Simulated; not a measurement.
Given:

AlN:
Space group Fm-3m (No. 225); a = 4.0453 Å, b = 4.0453 Å, c = 4.0453 Å, α = 90.00°, β = 90.00°, γ = 90.00°

```json
[
 {"atom": "Al", "site": "4a", "symmetry": "m-3m", "x": "0.0000", "y": "0.0000", "z": "0.0000"},
 {"atom": "N", "site": "4b", "symmetry": "m-3m", "x": "0.5000", "y": "0.5000", "z": "0.5000"}
]
```
(The calculation used a cell of 2 atoms; values per cell refer to that cell.)

This is the PBEsol-relaxed structure.

All from the unnamed program at the PBEsol level (PAW), unless another level is named. Predict the electronic dielectric constant ε∞ (DFPT).

5.17.

And the Born charges (a third of the trace)?

Al +2.97, N -2.97 e.

And the static dielectric constant ε0 (ions relaxed, cell fixed)?

18.4.

This is a known high-pressure phase of the composition, computed here at zero pressure and temperature. The cell was relaxed with PBEsol under the symmetry of its start; phonons on a q-mesh show no instability. The volume moved by -16 % from the start of the relaxation.

Potentials: the later of the program's two PAW sets.
